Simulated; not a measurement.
ScNiN2 in space group R-3m (No. 166; Sc on 3b, Ni on 3a, N on 6c), the unnamed program at the PBEsol level (PAW), all energies at zero smearing, with the estimated change up to a 700 eV cutoff added, with one set of potentials and settings (totals compare only within such a set). Cell of 8 atoms (2 Sc, 2 Ni, 4 N): -17349.063 eV.

```tsv
element	reference phase	E (eV/atom)
Sc	P6_3/mmc, 2 atoms in the cell	-2111.3699
Ni	Fm-3m, 1 atoms in the cell, spin-polarised	-5804.9762
N	P2_13, 8 atoms in the cell	-378.4882
```

Formation energy per atom, worked out: (-17349.063 − 2×(-2111.3699) − 2×(-5804.9762) − 4×(-378.4882))/8 = -0.302 eV/atom (-29 kJ per mol of atoms), at 0 K, without zero-point energy or fitted corrections.

The start of the workflow was typed in or built on a structure type; neither database checked (COD, Materials Project) lists it. Its standing as an ambient phase is unchecked. Symmetry was held in the PBEsol relaxation, as lowered by the spin order; its stability against distortions is not shown here. Spin order of the final state: antiferromagnetic, chosen from 4 collinear starts compared on coarse meshes (ties went to the first, and starts can fall back to one state), not a proven ground state. No Hubbard U is applied. The references are the lowest solids computed at this level, not always the standard phases (solids in place of the gases).

Potentials: the later of the program's two PAW sets.
